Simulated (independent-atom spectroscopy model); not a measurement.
## X-ray reflectivity of Si₃N₄ / AlN / BaTiO₃ / InSb / Al₂O₃

Calculated: specular X-ray reflectivity by Parratt recursion with Névot-Croce roughness and Henke factors; no beam divergence or background; θ is the grazing angle of incidence, not 2θ. Photon energy 10000 eV; layers from the top.

```
 layer  density (g/cm³)  thickness (nm)  roughness of its top (nm)
 Si₃N₄             2.77            27.8                       0.42
   AlN             3.19            4.35                       0.87
BaTiO₃             5.82            3.51                       0.98
  InSb             5.65            2.03                       0.39
 Al₂O₃             3.95       substrate                        0.2
```

| θ (°) | log₁₀ R |
| --- | --- |
| 0.07 | 0.00 |
| 0.09 | 0.00 |
| 0.11 | -0.01 |
| 0.13 | -0.01 |
| 0.15 | -0.01 |
| 0.17 | -0.01 |
| 0.19 | -0.03 |
| 0.21 | -0.24 |
| 0.23 | -0.18 |
| 0.25 | -0.66 |
| 0.27 | -1.96 |
| 0.29 | -1.12 |
| 0.31 | -1.05 |
| 0.33 | -1.50 |
| 0.35 | -2.86 |
| 0.37 | -1.81 |
| 0.39 | -1.61 |
| 0.41 | -1.88 |
| 0.43 | -2.89 |
| 0.45 | -2.76 |
| 0.47 | -2.18 |
| 0.49 | -2.20 |
| 0.51 | -2.68 |
| 0.53 | -4.82 |
| 0.55 | -2.92 |
| 0.57 | -2.62 |
| 0.59 | -2.76 |
| 0.61 | -3.32 |
| 0.63 | -3.96 |
| 0.65 | -3.31 |
| 0.67 | -3.14 |
| 0.69 | -3.27 |
| 0.71 | -3.55 |
| 0.73 | -3.74 |
| 0.75 | -3.78 |
| 0.77 | -3.77 |
| 0.79 | -3.67 |
| 0.81 | -3.59 |
| 0.83 | -3.68 |
| 0.85 | -4.06 |

The reflectivity stays below one half from 0.25° on. Away from its ends the grid shows 7 minima deeper than 0.02 in log₁₀ R, and log₁₀ R is -4.1 at 0.85°.
